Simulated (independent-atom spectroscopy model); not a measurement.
YCo₂Si₂: X-ray fluorescence

Material: YCo₂Si₂, density 6.054 g/cm³ (from a DFT-relaxed cell). Simulated primary fluorescence of a thick homogeneous sample (Sherman equation, xraylib cascade cross sections); no secondary enhancement or detector response. Only a fixed set of main lines is modelled (Kα, Kβ; from Sc Lℓ, Lη, Lα, Lβ1-4,6,15, Lγ1-3; from Gd Mα and Mβ, which are rough), and Siegbahn partners within 80 eV are merged at their weighted mean. Lines under 1 keV or 0.3 % are left out.

Conditions: 20.216 keV photons, incidence 60°, take-off 40° from the surface.

| energy (keV) | assignment | relative intensity | depth (μm) |
| --- | --- | --- | --- |
| 6.925 | Co Kα1,2 | 14.7 | 7.7 |
| 7.649 | Co Kβ1,3 | 2.5 | 9.5 |
| 14.933 | Y Kα1,2 | 100.0 | 16 |
| 16.734 | Y Kβ1,3 | 19.2 | 20 |
| 17.013 | Y Kβ2 | 2.7 | 20 |

The depth is the 1/e sampling depth of each line in this geometry.

Problem. How do the shares of the listed intensity compare with the atomic fractions?

Solution. Y: 87.7 % of the intensity, 20.0 % of the atoms; Co: 12.3 % of the intensity, 40.0 % of the atoms. Excitation, fluorescence yield and absorption in the matrix differ from line to line. No peak is listed for Si (not excited, outside the range or under the cut).
